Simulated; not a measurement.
A run. Input:

Input:
```yaml
crystal:
  lattice:
    - [1.9672155223, -5.039157652, 0.0]
    - [1.9672155223, 5.039157652, 0.0]
    - [0.0, 0.0, 9.6858817114]
  atoms:
    - { symbol: Sb, position: [0.6348756077, 0.3651243923, 0.5647839918] }
    - { symbol: Sb, position: [0.3651243923, 0.6348756077, 0.4352160082] }
    - { symbol: Sb, position: [0.3651243923, 0.6348756077, 0.0647839918] }
    - { symbol: Sb, position: [0.6348756077, 0.3651243923, 0.9352160082] }
    - { symbol: O, position: [0.706397101, 0.293602899, 0.75] }
    - { symbol: O, position: [0.293602899, 0.706397101, 0.25] }
    - { symbol: O, position: [0.4498654365, 0.5501345635, 0.6189224724] }
    - { symbol: O, position: [0.5501345635, 0.4498654365, 0.3810775276] }
    - { symbol: O, position: [0.5501345635, 0.4498654365, 0.1189224724] }
    - { symbol: O, position: [0.4498654365, 0.5501345635, 0.8810775276] }
    - { symbol: O, position: [0.1835937296, 0.8164062704, 0.5366976772] }
    - { symbol: O, position: [0.8164062704, 0.1835937296, 0.4633023228] }
    - { symbol: O, position: [0.8164062704, 0.1835937296, 0.0366976772] }
    - { symbol: O, position: [0.1835937296, 0.8164062704, 0.9633023228] }
kpoints:
  mp_grid: { grid: [8, 8, 3] }
  band_path:
    path:
      - [[0.0, 0.0, 0.0], [-0.5, 0.5, 0.0], [-0.2881002655, 0.7118997345, 0.0]]  # Γ-Y-C_0
      - [[0.2881002655, 0.2881002655, 0.0], [0.0, 0.0, 0.0], [0.0, 0.0, 0.5], [0.2881002655, 0.2881002655, 0.5]]  # Σ_0-Γ-Z-A_0
      - [[-0.2881002655, 0.7118997345, 0.5], [-0.5, 0.5, 0.5], [-0.5, 0.5, 0.0]]  # E_0-T-Y
      - [[0.0, 0.0, 0.0], [0.0, 0.5, 0.0], [0.0, 0.5, 0.5], [0.0, 0.0, 0.5], [-0.5, 0.5, 0.5]]  # Γ-S-R-Z-T
      - [VBM, CBM]
    npoints: 5
hamiltonian:
  xc: r2scan
  pseudopotentials: { kind: paw }
scf:
  n_extra_bands: 28
  convergence: { dr2_threshold: 0.0000000001 }
  occupations: { method: fixed }
checkpoint: { write: static.run }
output:
  forces: true
  stress: true
  eigenvalues: true
  cutoff_correction: 700 eV
  dos:
    e_range: [-15.0, 12.0]
    de: 0.05
    nscf_kmesh: { grid: [11, 11, 5] }
    projected: { site_lists: { cell: [O, Sb] } }
```

Output (shortened):

```
Pseudopotential: Sb, paw, valence charge 15
Pseudopotential: O, paw, valence charge 6
Functional definition: r2SCAN
Crystal: 14 atoms, lattice volume = 192.034 Å³
Basis set: ecut = 500 eV, 4871 PW (Γ), exchange–correlation on 160×160×288 points (64 copies of the dense FFT grid, shifted against one another)
Bands: 88, of which v1, the nominal top of the filled ones, is band 60 counted from 1 (59 counted from 0)
Symmetry: 8 space group operations
Space group: Cmcm (ITA 63), of the structure as read, at distance tolerance 5.8e-5 Å
k-points: 42 of 192
SCF iter   1: F=—  HF=-31674.655998 eV  |F-HF|=—  |Δ(HF+E_count)|=         —  Δρ=1.05e-2  dr2=1.92e-1  dr2_τ=7.62e-1  ethr=1.77e-3  ⟨swp⟩=4.0  Hψ=13827  notcnv=0  defer=1086
preconditioner: auto → Resta (q_TF=auto, 2.523 Å⁻¹)
SCF iter   2: F=—  HF=-31674.904043 eV  |F-HF|=—  |Δ(HF+E_count)|=   2.48e-1  Δρ=5.97e-3  dr2=3.45e-2  dr2_τ=4.39e-3  ethr=1.60e-4  ⟨swp⟩=2.0  Hψ=6026  notcnv=0  defer=1088
SCF iter   3: F=—  HF=-31674.904546 eV  |F-HF|=—  |Δ(HF+E_count)|=   5.03e-4  Δρ=2.13e-3  dr2=6.52e-3  dr2_τ=8.71e-4  ethr=2.88e-5  ⟨swp⟩=2.1  Hψ=3757  notcnv=0  defer=1092
SCF iter   4: F=—  HF=-31674.904031 eV  |F-HF|=—  |Δ(HF+E_count)|=   5.15e-4  Δρ=7.18e-4  dr2=7.85e-4  dr2_τ=1.75e-4  ethr=5.44e-6  ⟨swp⟩=2.0  Hψ=4337  notcnv=0  defer=1092
SCF iter   5: F=—  HF=-31674.903907 eV  |F-HF|=—  |Δ(HF+E_count)|=   1.24e-4  Δρ=1.54e-4  dr2=2.02e-5  dr2_τ=3.01e-6  ethr=6.54e-7  ⟨swp⟩=2.0  Hψ=4346  notcnv=0  defer=1088
SCF iter   6: F=—  HF=-31674.903927 eV  |F-HF|=—  |Δ(HF+E_count)|=   1.99e-5  Δρ=5.77e-5  dr2=6.97e-6  dr2_τ=4.33e-7  ethr=1.69e-8  ⟨swp⟩=2.1  Hψ=5237  notcnv=0  defer=976
SCF iter   7: F=—  HF=-31674.904045 eV  |F-HF|=—  |Δ(HF+E_count)|=   1.18e-4  Δρ=1.19e-5  dr2=2.82e-7  dr2_τ=2.69e-8  ethr=5.81e-9  ⟨swp⟩=2.2  Hψ=4192  notcnv=0  defer=974
SCF iter   8: F=—  HF=-31674.904045 eV  |F-HF|=—  |Δ(HF+E_count)|=   5.41e-8  Δρ=8.21e-6  dr2=1.18e-7  dr2_τ=1.39e-8  ethr=2.35e-10  ⟨swp⟩=2.2  Hψ=4333  notcnv=0  defer=974
SCF iter  11: F=-31674.904045 eV  HF=-31674.904045 eV  |F-HF|=7.28e-12  |Δ(HF+E_count)|=  2.84e-10  Δρ=7.57e-8  dr2=1.11e-11  dr2_τ=1.39e-12  ethr=1.00e-12  ⟨swp⟩=15.1  Hψ=24798  notcnv=0
SCF 1 converged in 11 iterations: F = -31674.904045 eV  dr2 = 1.11e-11
NSCF: frozen V_eff on 52 k-points
NSCF: frozen V_eff on 52 k-points
NSCF: frozen V_eff on 52 k-points
NSCF: frozen V_eff on 52 k-points
NSCF: frozen V_eff on 52 k-points
NSCF: frozen V_eff on 11 k-points
NSCF: frozen V_eff on 5 k-points
NSCF: frozen V_eff on 18 k-points
NSCF: frozen V_eff on 5 k-points
NSCF: frozen V_eff on 12 k-points
NSCF: frozen V_eff on 12 k-points
NSCF: frozen V_eff on 65 k-points
NSCF: frozen V_eff on 108 k-points
SCF converged after 11 iterations
Free energy (F): -31674.904045 eV
Harris-Foulkes:  -31674.904045 eV  (|F-HF|=7.28e-12)
Internal energy: -31674.904045 eV  (E = F + TS)
E sigma→0 (E₀):  -31674.904045 eV
Estimated correction to a cutoff of 700 eV: -0.042817 eV
Fermi energy:    6.622923 eV
--- Per-component energies (eV) ---
  E_band       = -1015.078903
  E_kinetic    = 2599.914859
  E_local      = -11724.916868  (includes V_loc(G=0)·N_el)
  E_nonlocal   = 1965.692630
  E_hartree    = 4987.806293
  E_xc         = -1238.128877
  E_vxc        = -1460.340997  (∫ρ·V_xc dr)
  E_paw        = -20049.266063  (= ΣΔE_a)
  E_vpaw       = -2465.550711  (= ΣTr[D̂ρ^β])
  E_aug_tail   = 0.009999  (compensation charges beyond the density's cutoff)
  E_vtau       = 94.499655  (kinetic-family band-sum trace: ∫τ·v_τ [+ j·A + Jᵃ·Aᵃ] dr)
  E_ewald      = -8217.720758
  E_core_change = 1.704739  (= ΣΔE_core)
  E_smearing   =  0.000000  (= −TS)
  E_closure    =  0.000000  (closes the sum)
  Σ components = -31674.904045   (vs F -31674.904045, Δ=0.00e0)
  [band-id]    e_kinetic+e_local+e_nonlocal+2·e_hartree+e_vxc+e_vpaw+e_augmentation_tail+e_vtau = -1015.078846   (vs E_band -1015.078903, Δ=5.73e-5)
--- Forces (eV/Å), atoms counted from 1 ---
  atom   1  Sb     0.00000000     0.00119262     0.00007479
  atom   2  Sb     0.00000000    -0.00119262    -0.00007479
  atom   3  Sb     0.00000000    -0.00119262     0.00007479
  atom   4  Sb     0.00000000     0.00119262    -0.00007479
  atom   5  O      0.00000000    -0.00036552     0.00000000
  atom   6  O      0.00000000     0.00036552     0.00000000
  atom   7  O      0.00000000     0.00012702    -0.00022101
  atom   8  O      0.00000000    -0.00012702     0.00022101
  atom   9  O      0.00000000    -0.00012702    -0.00022101
  atom  10  O      0.00000000     0.00012702     0.00022101
  atom  11  O      0.00000000    -0.00023320     0.00017287
  atom  12  O      0.00000000     0.00023320    -0.00017287
  atom  13  O      0.00000000     0.00023320     0.00017287
  atom  14  O      0.00000000    -0.00023320    -0.00017287
  max |Σ_I F_I| component: 3.47e-18 eV/Å
--- Stress (GPa, compression-positive) ---
       -0.007432       0.000000       0.000000
        0.000000       0.001470       0.000000
        0.000000       0.000000       0.004085
  P = ⅓ Tr σ = -0.0006 GPa (-0.006 kbar)
--- Band table (eV; the first three rows and the last of 42) ---
  k-point 0: bands = ["-23.5403", "-23.5322", "-23.5295", "-23.5032", "-23.4903", "-23.4012", "-23.3623", "-23.3325", "-23.3312", "-23.3171", "-23.2668", "-23.2662", "-23.2136", "-23.2053", "-23.2024", "-23.1888", "-23.1834", "-23.1813", "-23.1192", …
  k-point 1: bands = ["-23.5356", "-23.5317", "-23.5300", "-23.5211", "-23.4638", "-23.4268", "-23.3433", "-23.3322", "-23.3315", "-23.3239", "-23.2667", "-23.2664", "-23.2119", "-23.2079", "-23.1980", "-23.1886", "-23.1864", "-23.1828", "-23.1163", …
  k-point 2: bands = ["-23.5465", "-23.5288", "-23.5088", "-23.4897", "-23.4852", "-23.4050", "-23.3634", "-23.3299", "-23.3293", "-23.3187", "-23.2688", "-23.2637", "-23.2146", "-23.2063", "-23.2032", "-23.1902", "-23.1849", "-23.1821", "-23.1179", …
  k-point 41: bands = ["-23.6015", "-23.5962", "-23.5463", "-23.5091", "-23.3943", "-23.3918", "-23.3439", "-23.3435", "-23.3179", "-23.2833", "-23.2507", "-23.2499", "-23.2230", "-23.2133", "-23.2085", "-23.2049", "-23.1933", "-23.1900", "-23.1051", …
```

Cost: around 10 core-minutes (rough) on shared cores.

The first step of the workflow began from a Materials Project structure, measured or hypothetical; the Crystallography Open Database copy checked does not list it. COD files the formula under space group No. 15, so this cell is another polymorph or a model. Its standing as an ambient phase is unchecked. Symmetry was held in the r²SCAN relaxation; its stability against distortions is not shown here. Spin–orbit coupling is left out wherever it is not named.

Potentials: the later of the program's two PAW sets.

The program is a plane-wave DFT code.
